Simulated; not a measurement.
CaMn₂Ge₂:
```xyz
5
Lattice="-2.1007 2.1007 5.4743 2.1007 -2.1007 5.4743 2.1007 2.1007 -5.4743" Properties=species:S:1:pos:R:3 pbc="T T T"
Ge     0.0000     0.0000     4.1824
Ge     0.0000     0.0000     6.7662
Mn     0.0000     2.1007     2.7372
Mn     2.1007     0.0000     2.7372
Ca     0.0000     0.0000     0.0000
```
The run is spin-polarised; directions of the spins, atom by atom: 0 0 ↑ ↑ 0.

Relaxed with r²SCAN. Special points in fractions of this cell's reciprocal vectors: Γ (0.000, 0.000, 0.000); X (0.000, 0.000, 0.500); P (0.250, 0.250, 0.250); N (0.000, 0.500, 0.000); M (0.500, 0.500, -0.500); S (0.287, 0.713, -0.287); S0 (-0.287, 0.287, 0.287); R (-0.074, 0.074, 0.500); G (0.500, 0.500, -0.074).

List the band energies nearest the Fermi level at these points for r²SCAN (plane waves, PAW).

In eV from the Fermi level; about four levels below and three above (degenerate sets whole), none deeper than 8.9 eV; points with the same levels are listed once.

| k | below | above |
|---|---|---|
| Γ ↑ | -2.50 -2.14 -0.85 -0.85 | 1.15 1.29 1.29 |
| X ↑ | -2.33 -1.59 -1.29 -1.24 | 1.70 3.48 3.91 |
| P ↑ | -1.98 -1.98 -1.28 -1.28 | 1.27 4.67 4.67 |
| N ↑ | -3.14 -3.14 -2.97 -2.10 -0.01 | 0.48 1.53 2.14 |
| M ↑ | -2.14 -1.28 -1.28 -0.17 | 1.35 1.74 2.69 |
| S ↑ | -3.04 -0.96 -0.62 -0.15 | 2.54 2.64 3.44 |
| R ↑ | -1.96 -1.58 -1.09 -1.03 | 1.72 3.56 3.86 |
| Γ ↓ | -2.02 -2.02 -1.53 -1.11 -1.11 | 0.21 1.26 1.44 |
| X ↓ | -2.86 -1.56 -0.75 -0.59 | 0.53 0.93 1.52 |
| P ↓ | -2.18 -2.18 -1.23 -0.20 | 0.77 0.77 1.53 1.53 |
| N ↓ | -2.05 -2.00 -0.96 -0.60 | 0.83 1.02 1.05 |
| M ↓ | -1.81 -1.81 -1.51 -1.51 -0.70 | 0.25 0.31 0.41 |
| S ↓ | -2.78 -2.02 -1.03 -0.08 | 0.53 0.65 1.28 |
| R ↓ | -2.70 -1.55 -0.63 -0.55 | 0.59 0.85 1.55 |

Space group I4/mmm. The workflow started from an entry of the Crystallography Open Database (COD). Its standing as an ambient phase is unchecked. The cell was relaxed with r²SCAN under the symmetry of its start; its stability against distortions is not shown here. Spin order of the final state: ferromagnetic, the only order run, not a proven ground state. The program gave a warning on the electronic state, which may not be the lowest. Spin–orbit coupling is left out wherever it is not named.

Potentials: the later of the program's two PAW sets.
